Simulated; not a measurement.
MoSe2 in space group P6_3/mmc (No. 194; Mo on 2c, Se on 4f), DFT-r²SCAN+D4 with PAW potentials, all energies at zero smearing, with the estimated change up to a 700 eV cutoff added, with one set of potentials and settings (totals compare only within such a set). Cell of 6 atoms (2 Mo, 4 Se): -31853.147 eV.

```tsv
element	reference phase	E (eV/atom)
Mo	Im-3m, 1 atoms in the cell	-4967.7974
Se	P3_121, 3 atoms in the cell	-5478.2513
```

Formation energy per atom, worked out: (-31853.147 − 2×(-4967.7974) − 4×(-5478.2513))/6 = -0.758 eV/atom (-73 kJ per mol of atoms), at 0 K, without zero-point energy or fitted corrections.

The r²SCAN+D4 relaxation kept the symmetry of its start; of distortions, only those at the zone centre were tested. The run is not spin-polarised. The references are the lowest solids computed at this level, not always the standard phases.

Potentials: the later of the program's two PAW sets.
